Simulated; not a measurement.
AlGaAs₂ (P-4m2), relaxed with r²SCAN (plane waves, PAW): a = b = 4.0142 Å, c = 5.6662 Å, α = β = γ = 90.00°.

- gap (eV): 1.47
- B₀ by P(V) fit (GPa): 74.0
- electron conductivity mass (mₑ): 0.16

Problem. The same phase is relaxed and computed with PBE in the same code. What are the cell and these values now?

Solution. a = 4.0597 Å, b = 4.0597 Å, c = 5.7286 Å, α = 90.00°, β = 90.00°, γ = 90.00°.

* **gap (eV)**: 0.86
* **B₀ by P(V) fit (GPa)**: 64.0
* **electron conductivity mass (mₑ)**: 0.062

Typed or built starts, not in the databases checked: AlGaAs2, P-4m2 (Ga on 1a, As on 2g, Al on 1c). All cells were relaxed under the symmetry of their starts (and spin orders); stability against distortions was not tested throughout. Spin–orbit coupling is left out wherever it is not named.

Potentials: the later of the program's two PAW sets.

The program is a plane-wave DFT code.
